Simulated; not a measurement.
**Hf2TiF4, settings compared**

The command:

```bash
dft run input.yaml --threads 1 --pin off --max-ram 2560MiB --backend cpu --events-out ev --progress --plain --runs-dir out
```

input.yaml:

```yaml
crystal:
  lattice:
    - [0.0, 3.74058649, 0.0]
    - [3.74058649, 0.0, 0.0]
    - [1.87029375, 1.87029375, -6.06737728]
  atoms:
    - { symbol: Hf, position: [0.355, 0.355, 0.29] }
    - { symbol: Hf, position: [0.645, 0.645, 0.71] }
    - { symbol: Ti, position: [0.0, 0.0, 0.0] }
    - { symbol: F, position: [0.5, 0.0, 0.0] }
    - { symbol: F, position: [0.0, 0.5, 0.0] }
    - { symbol: F, position: [0.152, 0.152, 0.696] }
    - { symbol: F, position: [0.848, 0.848, 0.304] }
  symmetry: { tolerance: 0.0003 }
kpoints:
  mp_grid: { grid: [5, 5, 5], shift: [0, 0, 0] }
magnetization:
  spin_polarized: false
scf:
  occupations: { method: fermi_dirac, width: 0.0402 }
hamiltonian:
  pseudopotentials: { kind: paw }
  xc: pbe
basis:
  ecutwfc: 420
output:
  forces: true
  stress: true
  eigenvalues: true
  write_density: true
  write_potential: true
  elf: true
  volumetric_format: npy
```

Origin of the cell: a known structure type with other elements, at an estimated volume, so it need not be a known compound.

Output of this run (shortened):

```
Warning: crystal.lattice misses the space group found at crystal.symmetry.tolerance 3.0e-4 in a digit that the deck types, which is why this is a warning: making the lattice exact moves one o […]
Pseudopotentials: kind: paw
Pseudopotential: Hf, paw, valence charge 26, recommended cutoff 420 eV (normal), Hf.paw
Pseudopotential: Ti, paw, valence charge 12, recommended cutoff 420 eV (normal), Ti.paw
Pseudopotential: F, paw, valence charge 7, recommended cutoff 420 eV (normal), F.paw
Functional definition: PBE
  exchange = pbe_x(kappa = kappa, mu = beta*pi^2/3)
  correlation = pbe_c(beta = beta)
Crystal: 7 atoms, lattice volume = 84.895 Å³
Basis set: ecut = 420 eV, 1633 PW (Γ), exchange–correlation on 54×54×90 points (8 copies of the dense FFT grid, shifted against one another)
Bands: 56, of which v1, the nominal top of the filled ones, is band 46 counted from 1 (45 counted from 0)
Symmetry: 16 space group operations
[… 8 lines left out …]
Initial density: superposition of atomic densities (neutral atoms: chi_scale 0, normalization atom), corrected by the library's trained network
Functional: x = pbe(κ = 0.804, μ = 0.219515), c = pbe(β = 0.066725)
SCF iter   1: F=—  HF=-37170.587019 eV  Δρ=1.08e-2  dr2=1.20e-1
SCF iter   2: F=—  HF=-37170.573517 eV  Δρ=4.94e-3  dr2=3.51e-2  defer=17
SCF iter   3: F=—  HF=-37170.569791 eV  Δρ=1.61e-3  dr2=3.82e-3  defer=17
SCF iter   4: F=—  HF=-37170.569380 eV  Δρ=6.06e-4  dr2=4.04e-4  defer=17
SCF iter   5: F=—  HF=-37170.569159 eV  Δρ=2.73e-4  dr2=8.52e-5  defer=17
SCF iter   6: F=—  HF=-37170.568605 eV  Δρ=9.90e-5  dr2=1.13e-5  defer=17
SCF iter   7: F=—  HF=-37170.568604 eV  Δρ=3.31e-5  dr2=1.17e-6  defer=17
SCF iter   8: F=-37170.568604 eV  HF=-37170.568604 eV  Δρ=9.28e-6  dr2=7.30e-8
SCF 1 converged in 8 iterations: F = -37170.568604 eV  dr2 = 7.30e-8
SCF converged after 8 iterations
Free energy (F): -37170.568604 eV
Harris-Foulkes:  -37170.568604 eV  (|F-HF|=3.06e-8)
Internal energy: -37170.527360 eV  (E = F + TS)
E sigma→0 (E₀):  -37170.547982 eV
Entropy (-TS):   -0.041244 eV (-5.892 meV/atom)
Fermi energy:    18.199763 eV
--- Per-component energies (eV) ---
  E_band       = -148.287909
  E_kinetic    = 1971.973731
  E_local      = -13109.339474  (includes V_loc(G=0)·N_el)
  E_nonlocal   = -2186.127300
  E_hartree    = 5914.024717
  E_xc         = -1019.091878
  E_vxc        = -1067.437095  (∫ρ·V_xc dr)
  E_paw        = -15704.504297  (= ΣΔE_a)
  E_vpaw       = 2414.591128  (= ΣTr[D̂ρ^β])
  E_aug_tail   = 0.008344  (compensation charges beyond the density's cutoff)
  E_ewald      = -13037.471202
  E_smearing   = -0.041244  (= −TS)
  Σ components = -37170.568604   (vs F -37170.568604, Δ=0.00e0)
--- Forces (eV/Å), atoms counted from 1 ---
  atom   1  Hf     0.000000     0.000000    -3.416231
  atom   2  Hf    -0.000000    -0.000000     3.416231
  atom   3  Ti     0.000000     0.000000     0.000000
  atom   4  F      0.000000    -0.000000     0.000000
  atom   5  F      0.000000     0.000000     0.000000
  atom   6  F     -0.000000    -0.000000     1.817057
  atom   7  F      0.000000     0.000000    -1.817057
  max |Σ_I F_I| component: 2.22e-16 eV/Å
--- Stress (GPa, compression-positive) ---
       34.737753      -0.000000       0.000000
       -0.000000      34.737753       0.000000
        0.000000       0.000000      32.372223
  P = ⅓ Tr σ = 33.9492 GPa (339.492 kbar)
```

The same input was run again with these changes:

1. `scf.mixing.preconditioner` default → ldos
2. `hamiltonian.xc` pbe → pbesol
3. `kpoints.mp_grid.shift` [0, 0, 0] → [0.5, 0.5, 0.5]
4. `kpoints.mp_grid.grid` [5, 5, 5] → [1, 1, 1]; `scf.max_iter` default → 100

| run | end | SCF iterations | P (GPa) | max force component (eV/Å) | moment (μB) | ΔE(σ→0) (meV/atom) |
| --- | --- | --- | --- | --- | --- | --- |
| base | converged | 8 | 33.95 | 3.416 | – | 0 |
| 1 | converged | 8 | 33.95 | 3.415 | – | 0.00 |
| 2 | converged | 9 | 26.85 | 3.227 | – | – |
| 3 | converged | 8 | 33.35 | 3.311 | – | -7.47 |
| 4 | converged | 11 | 39.30 | 3.328 | – | 1.06 |

Energies are compared only where functional, datasets, charge and starting cell are the same.

Not properties of the system: run 4 (one k-point for a small cell).

Caveats of the base run: no moments, though an odd count or open d shells may carry them; no spin-orbit coupling, though heavy elements are present; the given cell is far from equilibrium, with atoms too close or a volume far off; the k mesh is coarse if the cell is a metal.

Run 3: the k mesh keeps only part of the crystal's symmetry.

The base run ran for 5.7 s on 1 thread of Intel(R) Xeon(R) 6975P-C (Granite Rapids), with other jobs on the host, peak memory 0.46 GiB, from the program's own first density.
